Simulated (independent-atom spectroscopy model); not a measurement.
# CeBiS₂O: X-ray fluorescence

Material: CeBiS₂O, density 6.494 g/cm³ (from a DFT-relaxed cell). Calculated with the Sherman equation for a thick sample under monochromatic light: primary fluorescence only, ideal detector. Only a fixed set of main lines is modelled (Kα, Kβ; from Sc Lℓ, Lη, Lα, Lβ1-4,6,15, Lγ1-3; from Gd Mα and Mβ, which are rough), and Siegbahn partners within 80 eV are merged at their weighted mean. Lines under 1 keV or 0.3 % are left out.

Conditions: 59.54 keV photons, incidence 30°, take-off 60° from the surface.

```tsv
energy (keV)	assignment	relative intensity	depth (μm)
4.838	Ce Lα1,2	0.53	2.4
5.263	Ce Lβ1	0.34	2.9
10.731	Bi Lα2	0.47	10
10.839	Bi Lα1	4.2	11
12.691	Bi Lβ4	0.72	15
12.976	Bi Lβ2,15	1.4	16
13.024	Bi Lβ1	4.0	16
13.211	Bi Lβ3	0.84	17
15.248	Bi Lγ1	0.75	15
34.279	Ce Kα2	53.6	56
34.720	Ce Kα1	100.0	57
39.170	Ce Kβ3	12.0	68
39.258	Ce Kβ1	23.3	68
40.230	Ce Kβ2	7.9	70
```

The depth is the 1/e sampling depth of each line in this geometry.

No peak is listed for S, O: its lines are not excited, lie outside the range or fall under the cut.
